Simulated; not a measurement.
AlIr (CsCl type)

```xyz
2
Lattice="2.9691 0.0000 0.0000 0.0000 2.9691 0.0000 0.0000 0.0000 2.9691" Properties=species:S:1:pos:R:3 pbc="T T T"
Al     0.0000     0.0000     0.0000
Ir     1.4845     1.4845     1.4845
```

Computed with LDA (plane waves to 420 eV, PAW, scalar-relativistic). DFPT wavenumbers on a 16×16×16 k mesh, in cm⁻¹ and rounded to 5; i marks imaginary ones, q is in fractions of the reciprocal vectors of the cell shown, and the three acoustic modes at Γ are left out. AlIr is run without spin polarisation. AlIr was relaxed with its symmetry unable to fall. Spin-orbit coupling is left out, though Ir is heavy. This structure of AlIr comes from the Materials Project and wasn't matched to a measured cell, so whether it has been observed is unchecked.

Task: Does any mode at Γ, X = (0.5, 0.0, 0.0), M = (0.5, 0.5, 0.0), R = (0.5, 0.5, 0.5) come out imaginary?

Result: No imaginary mode at these points (lowest 110 cm⁻¹ at X = (0.5, 0.0, 0.0)); other wave vectors were not tested.

Task: List the wavenumbers at Γ, X = (0.5, 0.0, 0.0), M = (0.5, 0.5, 0.0), R = (0.5, 0.5, 0.5), with degeneracies.

Result: 
```tsv
q	wavenumbers (cm⁻¹)
Γ	295 (×3)
X = (0.5, 0.0, 0.0)	110 (×2), 180, 305 (×2), 450
M = (0.5, 0.5, 0.0)	125, 140 (×2), 275, 350 (×2)
R = (0.5, 0.5, 0.5)	170 (×3), 355 (×3)
```
